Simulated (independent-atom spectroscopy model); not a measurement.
Simulated microprobe data: single-scattering Monte Carlo (8000 tracks, Dirac elastic cross sections, Joy-Luo stopping), k-ratios against notional pure-element standards, absorption on the way out, no fluorescence or Coster-Kronig feeding. H to Be give no line.

Task: At 15 keV and take-off angle 52.5° a compound of density 7.393 g/cm³ gives the k-ratios Y Lα 0.183, In Lα 0.761. It holds only these elements. What is its simplest formula?

Result: The composition follows by iterating the matrix correction: YIn₃, with mass fractions Y 20.5 %, In 79.5 %. The matrix corrections, mass fraction over k-ratio, are Y 1.12, In 1.04; the escaping fractions of the generated X-rays are Y 0.73, In 0.88.

Run: 0.73 s of CPU time on 1 thread of Intel(R) Xeon(R) Processor @ 2.60GHz (shared host), peak memory 0.87 GiB. The time includes the standards where they had not yet been cached.
